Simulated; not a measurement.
One crystal and one scan (frozen-phonon scan) at two levels, PBE (plane waves to 420 eV, PAW, scalar-relativistic) and PBEsol (plane waves to 420 eV, PAW, scalar-relativistic), each from its own relaxed cell and on its own mesh. The cell shown is that of PBE.

Relaxed hypothetical Zr (diamond):

```
Zr
1.0
    0.00000     6.27825     6.27825
    3.13913     3.13913     6.27825
    3.13913     3.13913     0.00000
Zr
4
Direct
  0.00000   0.25000   0.25000
  0.50000   0.25000   0.25000
  0.00000   0.00000   0.00000
  0.50000   0.00000   0.00000
```

The atoms are displaced by Q × the pattern below (from a DFPT mode at X = (0.5, 0.5, 0.0), largest move 1; Q in Å), at fixed cell. It is one choice among 2 degenerate patterns. (q is in reciprocal vectors of the primitive cell; the cell shown is doubled to hold the pattern.)

```tsv
atom	x	y	z
Zr1	0.000	1.000	0.000
Zr2	0.000	-1.000	0.000
Zr3	1.000	0.000	0.000
Zr4	-1.000	0.000	0.000
```

Zr is run without spin polarisation. Zr was placed on the diamond prototype; in this space group it isn't among the measured cells at hand, so it is a hypothetical phase, unless it forms under other conditions; the measured cells at hand have space group No. 194 (hcp, the ambient phase) or 229 (bcc, the high-temperature phase). Zr was relaxed with its symmetry unable to fall. With partly filled bands, energies and forces of such displacements shift with the k mesh and the smearing. Both scans cover Q from -0.660 to 0.660 Å.

ΔE (meV/cell), each from the undisplaced structure of its own level:

| Q (Å) | PBE | PBEsol |
|---|---|---|
| -0.660 | -4004 | -4276 |
| -0.550 | -3176 | withheld |
| -0.440 | -2289 | -2448 |
| -0.330 | -1431 | -1536 |
| -0.220 | -696 | -752 |
| -0.110 | -185 | -201 |
| 0.000 | 0 | 0 |
| 0.110 | -185 | -201 |
| 0.220 | -696 | -752 |
| 0.330 | -1431 | -1536 |
| 0.440 | -2289 | -2448 |
| 0.550 | -3176 | withheld |
| 0.660 | -4004 | -4276 |

Question: Estimate the PBEsol value at -0.550 from the PBE value there and the ratio of the two levels in the rows at -0.440 and -0.330.

Answer: At -0.440 and -0.330 the ratio PBEsol/PBE averages 1.071, which gives 1.071 × -3176 = -3401 meV/cell. The calculation gives -3393 meV/cell, +6.8 % against PBE.

(For displaced atoms, the force is minus the slope of the energy, and its curvature is a force constant, which sets phonon frequencies.)
